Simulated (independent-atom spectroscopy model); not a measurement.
Model calculation of the refractive index n = 1 − δ + i β from Henke atomic scattering factors, independent atoms; the tables cover 30 eV to 30 keV.

The intended calculation: YTlPd, density 10.21 g/cm³, photon energy 22162.9 eV.

Q: This was typed. What does the program do?

```yaml
formula: YTlPd
density: 10210   # g/cm3
photon_energy: 22162.9   # eV
```

A: It runs and returns δ = 3.519e-03, β = 2.113e-04. The density was typed in kg/m³, 1000 times too large, and δ and β scale with it. The sound input gives δ = 3.519e-06 and β = 2.113e-07.
